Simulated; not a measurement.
Input file for the program:

Input:
```yaml
crystal:
  lattice:
    - [3.9990294481, 0.0, 0.0]
    - [-1.9995147241, 3.4632610926, 0.0]
    - [0.0, 0.0, 6.5907432636]
  atoms:
    - { symbol: Ge, position: [0.6666666667, 0.3333333333, 0.0627578639] }
    - { symbol: Ge, position: [0.3333333333, 0.6666666667, 0.9372421361] }
    - { symbol: Ge, position: [0.3333333333, 0.6666666667, 0.5627578639] }
    - { symbol: Ge, position: [0.6666666667, 0.3333333333, 0.4372421361] }
kpoints:
  mp_grid: { grid: [12, 12, 6] }
basis: { xc_grid: 2 }
hamiltonian:
  xc: pbesol
  pseudopotentials: { paw: { folder: ./paw }, kind: paw }
scf:
  occupations: { method: gaussian, width: 0.05 }
relax:
  f_tol: 0.002
  max_steps: 60
  cell: { stress_tol: 0.008 }
output: { eigenvalues: true }
```

Output (shortened):

```
Pseudopotential: Ge, paw, valence charge 14
Functional definition: PBEsol
Crystal: 4 atoms, lattice volume = 91.280 Å³
Basis set: ecut = 420 eV, 1787 PW (Γ), exchange–correlation on 54×54×90 points (8 copies of the dense FFT grid, shifted against one another)
Bands: 34, of which v1, the nominal top of the filled ones, is band 28 counted from 1 (27 counted from 0)
Symmetry: 24 space group operations
Space group: P63/mmc (ITA 194), of the structure as read, at distance tolerance 4.5e-5 Å
k-points: 76 of 864
SCF iter   1: F=—  HF=-17014.093297 eV  |F-HF|=—  |Δ(HF+E_count)|=         —  Δρ=3.52e-2  dr2=8.99e-1  ethr=3.10e-3  ⟨swp⟩=6.1  Hψ=9774  notcnv=0
preconditioner: auto → Kerker (q_TF=auto, 2.515 Å⁻¹)
SCF iter   2: F=—  HF=-17014.038802 eV  |F-HF|=—  |Δ(HF+E_count)|=   5.45e-2  Δρ=2.29e-2  dr2=4.49e-1  ethr=1.61e-3  ⟨swp⟩=1.9  Hψ=3385  notcnv=0  defer=47
preconditioner: auto → Resta (q_TF=auto, 2.515 Å⁻¹)
SCF iter   3: F=—  HF=-17013.947441 eV  |F-HF|=—  |Δ(HF+E_count)|=   9.14e-2  Δρ=3.14e-3  dr2=1.09e-2  ethr=8.02e-4  ⟨swp⟩=2.0  Hψ=3338  notcnv=0  defer=107
SCF iter   4: F=—  HF=-17013.948214 eV  |F-HF|=—  |Δ(HF+E_count)|=   7.73e-4  Δρ=1.68e-3  dr2=3.27e-3  ethr=1.95e-5  ⟨swp⟩=2.0  Hψ=4230  notcnv=0  defer=107
SCF iter   5: F=—  HF=-17013.948952 eV  |F-HF|=—  |Δ(HF+E_count)|=   7.38e-4  Δρ=6.52e-4  dr2=6.22e-4  ethr=5.84e-6  ⟨swp⟩=2.0  Hψ=4604  notcnv=0  defer=107
SCF iter   6: F=—  HF=-17013.949375 eV  |F-HF|=—  |Δ(HF+E_count)|=   4.24e-4  Δρ=1.47e-4  dr2=3.91e-5  ethr=1.11e-6  ⟨swp⟩=3.0  Hψ=4606  notcnv=0  defer=107
SCF iter   7: F=—  HF=-17013.949389 eV  |F-HF|=—  |Δ(HF+E_count)|=   1.39e-5  Δρ=2.00e-5  dr2=6.51e-7  ethr=6.98e-8  ⟨swp⟩=2.5  Hψ=3853  notcnv=0  defer=107
SCF iter   8: F=-17013.949390 eV  HF=-17013.949390 eV  |F-HF|=7.82e-10  |Δ(HF+E_count)|=   9.76e-7  Δρ=1.47e-6  dr2=1.78e-9  ethr=1.79e-10  ⟨swp⟩=10.0  Hψ=11284  notcnv=0
SCF 1 converged in 8 iterations: F = -17013.949390 eV  dr2 = 1.78e-9
relax step   1: F+E_penalty+E_count = -17013.94939032 eV  Δ(F+E_penalty+E_count) = +0.000e0 eV  max|allowed force component| = 5.116e-3 eV/Å  Δτ_max = 0.0000 Å  P = -0.014 GPa  Ω = 91.280 Å³  (8 SCF iters, dr2 threshold 1.00e-7 eV, accepted)
Crystal: 4 atoms, lattice volume = 91.262 Å³
Basis set: ecut = 420 eV, 1763 PW (Γ), exchange–correlation on 54×54×90 points (8 copies of the dense FFT grid, shifted against one another)
iter 1 solved again at ethr=1.28e-8 eV; its pass at ethr=3.10e-3 eV (dr2=7.14e-6 eV) is discarded
SCF iter   1: F=—  HF=-17013.949427 eV  |F-HF|=—  |Δ(HF+E_count)|=         —  Δρ=1.26e-4  dr2=9.28e-6  ethr=1.28e-8  ⟨swp⟩=2.7  Hψ=12089  notcnv=0
preconditioner: auto → Resta (q_TF=auto, 2.515 Å⁻¹)
SCF iter   2: F=—  HF=-17013.949408 eV  |F-HF|=—  |Δ(HF+E_count)|=   1.96e-5  Δρ=6.48e-5  dr2=2.59e-6  ethr=1.28e-8  ⟨swp⟩=2.0  Hψ=3036  notcnv=0
SCF iter   3: F=—  HF=-17013.949403 eV  |F-HF|=—  |Δ(HF+E_count)|=   4.82e-6  Δρ=3.78e-6  dr2=1.75e-8  ethr=4.63e-9  ⟨swp⟩=2.0  Hψ=3178  notcnv=0
SCF iter   4: F=—  HF=-17013.949403 eV  |F-HF|=—  |Δ(HF+E_count)|=  8.15e-10  Δρ=1.63e-6  dr2=1.75e-9  ethr=9.42e-12  ⟨swp⟩=4.9  Hψ=10371  notcnv=0
SCF iter   5: F=-17013.949403 eV  HF=-17013.949403 eV  |F-HF|=1.49e-10  |Δ(HF+E_count)|=   2.94e-9  Δρ=4.29e-7  dr2=1.64e-10  ethr=3.12e-12  ⟨swp⟩=4.0  Hψ=7365  notcnv=0
SCF 2 converged in 5 iterations: F = -17013.949403 eV  dr2 = 1.64e-10
relax step   2: F+E_penalty+E_count = -17013.94940292 eV  Δ(F+E_penalty+E_count) = -1.260e-5 eV  max|allowed force component| = 6.072e-3 eV/Å  Δτ_max = 0.0011 Å  P = -0.002 GPa  Ω = 91.262 Å³  energy of the carried Pulay correction = +3.090e-6 eV  (5 SCF …
Crystal: 4 atoms, lattice volume = 91.262 Å³
iter 1 solved again at ethr=2.37e-9 eV; its pass at ethr=3.10e-3 eV (dr2=1.33e-6 eV) is discarded
SCF iter   1: F=—  HF=-17013.949439 eV  |F-HF|=—  |Δ(HF+E_count)|=         —  Δρ=5.61e-5  dr2=1.68e-6  ethr=2.37e-9  ⟨swp⟩=2.7  Hψ=12083  notcnv=0
preconditioner: auto → Resta (q_TF=auto, 2.515 Å⁻¹)
SCF iter   2: F=—  HF=-17013.949415 eV  |F-HF|=—  |Δ(HF+E_count)|=   2.40e-5  Δρ=2.89e-5  dr2=4.75e-7  ethr=2.37e-9  ⟨swp⟩=2.0  Hψ=3000  notcnv=0
SCF iter   3: F=-17013.949415 eV  HF=-17013.949415 eV  |F-HF|=4.77e-10  |Δ(HF+E_count)|=   1.55e-7  Δρ=1.60e-6  dr2=3.09e-9  ethr=5.99e-12  ⟨swp⟩=3.6  Hψ=10585  notcnv=0
SCF 3 converged in 3 iterations: F = -17013.949415 eV  dr2 = 3.09e-9
relax step   3: F+E_penalty+E_count = -17013.94941511 eV  Δ(F+E_penalty+E_count) = -1.219e-5 eV  max|allowed force component| = 3.233e-4 eV/Å  Δτ_max = 0.0005 Å  P = -0.002 GPa  Ω = 91.262 Å³  energy of the carried Pulay correction = +3.052e-6 eV  (3 SCF …
Crystal: 4 atoms, lattice volume = 91.262 Å³
iter 1 solved again at ethr=1.84e-7 eV; its pass at ethr=3.10e-3 eV (dr2=1.03e-4 eV) is discarded
SCF iter   1: F=—  HF=-17013.949434 eV  |F-HF|=—  |Δ(HF+E_count)|=         —  Δρ=1.92e-6  dr2=3.39e-9  ethr=1.84e-7  ⟨swp⟩=2.5  Hψ=15413  notcnv=0
preconditioner: auto → Resta (q_TF=auto, 2.515 Å⁻¹)
SCF iter   2: F=—  HF=-17013.949411 eV  |F-HF|=—  |Δ(HF+E_count)|=   2.30e-5  Δρ=1.17e-6  dr2=1.39e-9  ethr=6.06e-12  ⟨swp⟩=3.1  Hψ=6519  notcnv=0
SCF iter   3: F=—  HF=-17013.949411 eV  |F-HF|=—  |Δ(HF+E_count)|=  3.24e-10  Δρ=5.78e-7  dr2=4.37e-10  ethr=2.49e-12  ⟨swp⟩=2.0  Hψ=4104  notcnv=0
SCF iter   4: F=—  HF=-17013.949411 eV  |F-HF|=—  |Δ(HF+E_count)|=  3.64e-11  Δρ=2.58e-7  dr2=3.68e-11  ethr=1.00e-12  ⟨swp⟩=2.0  Hψ=3168  notcnv=0
SCF iter   5: F=—  HF=-17013.949411 eV  |F-HF|=—  |Δ(HF+E_count)|=  5.09e-11  Δρ=9.63e-8  dr2=4.41e-12  ethr=1.00e-12  ⟨swp⟩=2.0  Hψ=4084  notcnv=0
SCF iter   6: F=-17013.949411 eV  HF=-17013.949411 eV  |F-HF|=3.64e-12  |Δ(HF+E_count)|=    0.00e0  Δρ=1.12e-8  dr2=5.18e-14  ethr=1.00e-12  ⟨swp⟩=4.9  Hψ=9484  notcnv=0
SCF 4 converged in 6 iterations: F = -17013.949411 eV  dr2 = 5.18e-14
relax step   4: F+E_penalty+E_count = -17013.94941114 eV  Δ(F+E_penalty+E_count) = +3.968e-6 eV  max|allowed force component| = 3.239e-4 eV/Å  Δτ_max = 0.0000 Å  P = -0.002 GPa  Ω = 91.262 Å³  stress off target by 2.84e-3 GPa  SCF on the basis re-selected at …
basis re-selected at this cell: Δ(F+E_penalty+E_count) = +3.968e-6 eV, ΔP = +0.000 GPa vs the last step
the relaxation is at rest under the 24 symmetry operations that the run kept from its start: a minimum is not shown …
SCF converged after 6 iterations
Stability not checked: this state was not tested for a lower state beside it, because too few of the mixer's solves of this state at the end of the SCF gave a …
Free energy (F): -17013.949411 eV
Harris-Foulkes:  -17013.949411 eV  (|F-HF|=3.64e-12)
Internal energy: -17013.949165 eV  (E = F + TS)
E sigma→0 (E₀):  -17013.949288 eV
Entropy (-TS):   -0.000246 eV (-0.062 meV/atom)
Fermi energy:    8.345280 eV
--- Per-component energies (eV) ---
  E_band       = -612.569327
  E_kinetic    = 371.290417
  E_local      = -9045.038802  (includes V_loc(G=0)·N_el)
  E_nonlocal   = 877.751631
  E_hartree    = 4305.540440
  E_xc         = -284.231700
  E_vxc        = -260.474109  (∫ρ·V_xc dr)
  E_paw        = -7889.857791  (= ΣΔE_a)
  E_vpaw       = -1167.179441  (= ΣTr[D̂ρ^β])
  E_aug_tail   = 0.000079  (compensation charges beyond the density's cutoff)
  E_ewald      = -5353.075190
  E_core_change = 3.671751  (= ΣΔE_core)
  E_smearing   = -0.000246  (= −TS)
  E_closure    =  0.000000  (closes the sum)
  Σ components = -17013.949411   (vs F -17013.949411, Δ=0.00e0)
  [band-id]    e_kinetic+e_local+e_nonlocal+2·e_hartree+e_vxc+e_vpaw+e_augmentation_tail = -612.569345   (vs E_band -612.569327, Δ=-1.77e-5)
--- Forces (eV/Å), atoms counted from 1 ---
  atom   1  Ge     0.00000000     0.00000000    -0.00032386
  atom   2  Ge     0.00000000     0.00000000     0.00032386
  atom   3  Ge     0.00000000     0.00000000    -0.00032386
  atom   4  Ge     0.00000000     0.00000000     0.00032386
  max |Σ_I F_I| component: 3.93e-17 eV/Å
--- Stress (GPa, compression-positive) ---
       -0.002838       0.000000       0.000000
        0.000000      -0.002838       0.000000
        0.000000       0.000000      -0.000070
  P = ⅓ Tr σ = -0.0019 GPa (-0.019 kbar)
--- Band table (eV; the first three rows and the last of 76) ---
  k-point 0: bands = ["-16.5491", "-16.5491", "-16.5113", "-16.5109", "-16.5109", "-16.4978", "-16.4860", "-16.4860", "-16.4337", "-16.4337", "-16.3097", "-16.3097", "-16.2957", "-16.2794", "-16.2761", "-16.2761", "-16.2583", "-16.2583", "-16.2283", …
  k-point 1: bands = ["-16.5472", "-16.5472", "-16.5153", "-16.5153", "-16.5101", "-16.4984", "-16.4811", "-16.4811", "-16.4372", "-16.4372", "-16.3071", "-16.3071", "-16.2949", "-16.2808", "-16.2785", "-16.2785", "-16.2557", "-16.2557", "-16.2301", …
  k-point 2: bands = ["-16.5418", "-16.5418", "-16.5243", "-16.5243", "-16.5070", "-16.5001", "-16.4707", "-16.4707", "-16.4465", "-16.4465", "-16.3003", "-16.3003", "-16.2926", "-16.2844", "-16.2843", "-16.2843", "-16.2494", "-16.2494", "-16.2349", …
  k-point 75: bands = ["-16.5650", "-16.5650", "-16.5419", "-16.5419", "-16.4761", "-16.4761", "-16.4120", "-16.4120", "-16.3881", "-16.3881", "-16.3711", "-16.3711", "-16.3357", "-16.3357", "-16.3047", "-16.3047", "-16.2310", "-16.2310", "-16.2058", …
--- Relaxed structure (3 steps of the walk, 3 accepted, 1 SCFs on fresh bases) ---
  F+E_penalty+E_count = -17013.94941114 eV   max|allowed force component| = 3.239e-4 eV/Å   (the final SCF, on the basis selected at the relaxed cell)
  cell:  # Å, volume = 91.2617 Å³
    - [3.997629235582106, 2.885749002445062e-11, 0.0]
    - [-1.9988146178160442, 3.4620484729110412, 0.0]
    - [0.0, 0.0, 6.594061577020636]
  atoms:
    - { symbol: Ge, position: [0.6666666666666666, 0.3333333333333333, 0.06285004073867183] }
    - { symbol: Ge, position: [0.3333333333333333, 0.6666666666666666, 0.9371499592613282] }
    - { symbol: Ge, position: [0.3333333333333333, 0.6666666666666666, 0.5628500407386718] }
    - { symbol: Ge, position: [0.6666666666666666, 0.3333333333333333, 0.43714995926132816] }
```

Cost: roughly 24 core-seconds on shared cores.

Space group P6_3/mmc. The workflow started from a Materials Project entry (that database holds measured and hypothetical structures alike); the Crystallography Open Database copy checked does not list it. It is not the phase usual at ambient conditions (space group No. 227). The cell was relaxed with PBEsol under the symmetry of its start; whether a distortion lowers the energy is not shown. Scalar-relativistic: spin–orbit coupling is off unless named, which matters more the heavier the elements.

Potentials: the earlier of the program's two PAW sets. The files were generated under PBE; for other functionals the program regenerates the frozen cores, and for LDA and PBEsol the local potential too.

The program is a plane-wave DFT code.
